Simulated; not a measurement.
Question: Ta5Si3 in space group I4/mcm (No. 140; Ta on 16l, Ta on 4c, Si on 8h, Si on 4a) is relaxed with DFT-PBEsol with PAW potentials. What lattice parameters of the conventional cell result?

Answer: a = 6.503 Å, c = 11.815 Å.

Question: Give the free coordinates with the occupied sites.

Answer: In one choice of origin and axes:

| atom | site | symmetry | x | y | z |
|---|---|---|---|---|---|
| Ta | 16l | ..m | 0.3353 | 0.1647 | 0.1503 |
| Ta | 4c | 4/m.. | 0.0000 | 0.0000 | 0.0000 |
| Si | 8h | m.2m | 0.1302 | 0.3698 | 0.0000 |
| Si | 4a | 422 | 0.0000 | 0.0000 | 0.2500 |

Question: Is it a metal or does it have a gap at this level?

Answer: No gap at this level.

The workflow started from a Materials Project entry (that database holds measured and hypothetical structures alike); the Crystallography Open Database files this formula in space group No. 140, but the cells were not matched. Its standing as an ambient phase is unchecked. Symmetry was held in the PBEsol relaxation; its stability against distortions is not shown here. The run is not spin-polarised. Scalar-relativistic: spin–orbit coupling is off unless named, which matters more the heavier the elements.

Potentials: the later of the program's two PAW sets.
